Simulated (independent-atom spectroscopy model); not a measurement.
**X-ray reflectivity of Bi₂Se₃ / Si**

Simulated: specular X-ray reflectivity by Parratt recursion with Névot-Croce roughness and Henke factors; no beam divergence or background; θ is the grazing angle of incidence, not 2θ. Photon energy 10000 eV; layers from the top.

```
 layer  density (g/cm³)  thickness (nm)  roughness of its top (nm)
Bi₂Se₃             5.93            2.19                       0.73
    Si             2.33       substrate                       0.63
```

(θ (°), log₁₀ R): (0.100, -0.02), (0.150, -0.04), (0.200, -0.72), (0.250, -1.22), (0.300, -1.53), (0.350, -1.76), (0.400, -1.96), (0.450, -2.14), (0.500, -2.30), (0.550, -2.46), (0.600, -2.61), (0.650, -2.76), (0.700, -2.92), (0.750, -3.07), (0.800, -3.23), (0.850, -3.38), (0.900, -3.55), (0.950, -3.72), (1.000, -3.89), (1.050, -4.08), (1.100, -4.27), (1.150, -4.47), (1.200, -4.68), (1.250, -4.91), (1.300, -5.15), (1.350, -5.41), (1.400, -5.70), (1.450, -6.02), (1.500, -6.40), (1.550, -6.85), (1.600, -7.47), (1.650, -8.26), (1.700, -8.01), (1.750, -7.63), (1.800, -7.44), (1.850, -7.36), (1.900, -7.34), (1.950, -7.36), (2.000, -7.41), (2.050, -7.48), (2.100, -7.58), (2.150, -7.68), (2.200, -7.81), (2.250, -7.94), (2.300, -8.09), (2.350, -8.25), (2.400, -8.42), (2.450, -8.59), (2.500, -8.78), (2.550, -8.98)

The reflectivity stays below one half from 0.2° on. Away from its ends the grid shows 1 minimum deeper than 0.02 in log₁₀ R, and log₁₀ R is -9.0 at 2.55°.
